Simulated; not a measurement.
PbS (rock salt)

```yaml
crystal:
  lattice:
    - [0.00000, 5.90270, 5.90270]
    - [2.95135, 2.95135, 5.90270]
    - [2.95135, 2.95135, 0.00000]
  atoms:
    - { symbol: Pb, position: [0.00000, 0.50000, 0.50000] }
    - { symbol: Pb, position: [0.50000, 0.50000, 0.50000] }
    - { symbol: S, position: [0.00000, 0.00000, 0.00000] }
    - { symbol: S, position: [0.50000, 0.00000, 0.00000] }
```

The atoms are displaced by Q × the pattern below (from a DFPT mode at X = (0.5, 0.5, 0.0), largest move 1; Q in Å), at fixed cell. It is one choice among 2 degenerate patterns. (q is in reciprocal vectors of the primitive cell; the cell shown is doubled to hold the pattern.)

| atom | x | y | z |
|---|---|---|---|
| Pb1 | 0.000 | 0.066 | 0.000 |
| Pb2 | 0.000 | -0.066 | 0.000 |
| S3 | 0.000 | 1.000 | 0.000 |
| S4 | 0.000 | -1.000 | 0.000 |

Calculation: PBEsol (plane waves to 420 eV, PAW, scalar-relativistic). k mesh 10×10×10 (Γ-centred), Fermi-Dirac smearing 0.05 eV. The energy includes the smearing's −TS. PbS was relaxed with its symmetry unable to fall. Spin-orbit coupling is left out, though Pb is heavy. The relaxation of PbS began in P3_121 and ended in this group. The zero of ΔE is the undisplaced structure.

| Q (Å) | ΔE (meV/cell) |
|---|---|
| -0.1000 | withheld |
| -0.0833 | 9.1 |
| -0.0667 | 5.8 |
| -0.0500 | 3.2 |
| -0.0333 | 1.4 |
| -0.0167 | 0.4 |
| 0.0000 | 0.0 |
| 0.0167 | 0.4 |
| 0.0333 | 1.4 |
| 0.0500 | 3.2 |
| 0.0667 | 5.8 |
| 0.0833 | 9.1 |
| 0.1000 | withheld |

Question: Fit an even polynomial form (powers 2, 4) to the given rows and predict ΔE at Q = -0.1000.

Answer: Least squares on the 11 given rows: ΔE = (1274)·Q² + (5571)·Q⁴, in meV/cell with Q in Å; root-mean-square residual 0.02 meV/cell. At -0.1000 the fit gives 13.3 meV/cell; the calculation gives 13.3 meV/cell, the same to the digits shown. The quadratic term alone would give 12.7 meV/cell.

(A displaced cell: forces are minus the slopes of the energy, force constants its curvatures, and phonons follow from these.)
